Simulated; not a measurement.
Al₂Pt: computed property card

Al2Pt:
Space group Fm-3m (No. 225); a = b = c = 5.9042 Å, α = β = γ = 90.00°

```json
[
 {"atom": "Pt", "site": "4a", "symmetry": "m-3m", "x": "0.0000", "y": "0.0000", "z": "0.0000"},
 {"atom": "Al", "site": "8c", "symmetry": "-43m", "x": "0.2500", "y": "0.2500", "z": "0.2500"}
]
```
(The calculation used a cell of 3 atoms; values per cell refer to that cell.)

Space group Fm-3m (No. 225), fluorite or antifluorite type; conventional cell a = 5.904 Å, b = 5.904 Å, c = 5.904 Å, α = 90.00°, β = 90.00°, γ = 90.00°.

Method: plane-wave PAW r²SCAN. The cell and atoms are relaxed at this level. Other levels are named where they apply.

**Cell and energy**

```yaml
volume_per_atom: 17.15 Å³
density: 8.04 g/cm³
Formation energy from the elements (no fitted shifts): -0.97 eV/atom
```

**Electronic structure**

```yaml
electronic_character: metallic (no gap)
Density of states at the Fermi level: 0.38 states/eV per atom (mean over ±0.08 eV)
Gap with spin–orbit coupling: none (metallic)
```

**Mechanics**

```yaml
Bulk modulus (Birch–Murnaghan fit): 142 GPa
Pressure derivative B′: 4.4
Elastic constants (relaxed ions, GPa): C11 = 191, C12 = 117, C44 = 49.9
mechanical_stability: stable (all eigenvalues of C positive)
hill_bulk_and_shear_moduli: 142 and 44.3 GPa
Young's modulus: 120 GPa
Poisson's ratio: 0.36
debye_temperature_from_the_elastic_constants: 305 K
```

**Phonons**

```yaml
highest_zone_centre_frequency: 296 cm⁻¹
zone_centre_stability: no imaginary mode at Γ
```

**Charges**

```yaml
bader_charges: Pt -3.94, Al +1.97 e
```

The r²SCAN relaxation kept the symmetry of its start. The run is not spin-polarised. As this level gives no gap, shear constants depend on the k-mesh and smearing (Fermi–Dirac, 0.1 eV here). As this level gives no gap, phonon frequencies hold no LO–TO term and depend on the k-mesh and smearing (Fermi–Dirac, 0.1 eV here). The references are the lowest solids computed at this level, not always the standard phases. Scalar-relativistic: spin–orbit coupling is off unless named, which matters more the heavier the elements.

Potentials: the later of the program's two PAW sets.
